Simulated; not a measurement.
A starting guess for BAs:

```
CELL_PARAMETERS angstrom
      0.00000     2.42296     2.42296
      2.42296     0.00000     2.42296
      2.42296     2.42296     0.00000
ATOMIC_POSITIONS crystal
  As 0.75000 0.75000 0.75000
  B  0.00000 0.00000 0.00000
```

Q: What pressure does the unnamed program at the PBE level (PAW) find here?

A: -2.9 GPa.

Q: Cell and atoms are relaxed under the start's symmetry. What changes?

A: The volume shrinks by 2.3 % and the energy changes by -3 meV/atom; space group F-43m. Structure at the end of this first relaxation, on a 9×9×9 k-mesh:
```
CELL_PARAMETERS angstrom
      0.00000     2.40456     2.40456
      2.40456     0.00000     2.40456
      2.40456     2.40456     0.00000
ATOMIC_POSITIONS crystal
  As 0.75000 0.75000 0.75000
  B  0.00000 0.00000 0.00000
```

Symmetry was held in the PBE relaxation.

Potentials: the later of the program's two PAW sets.
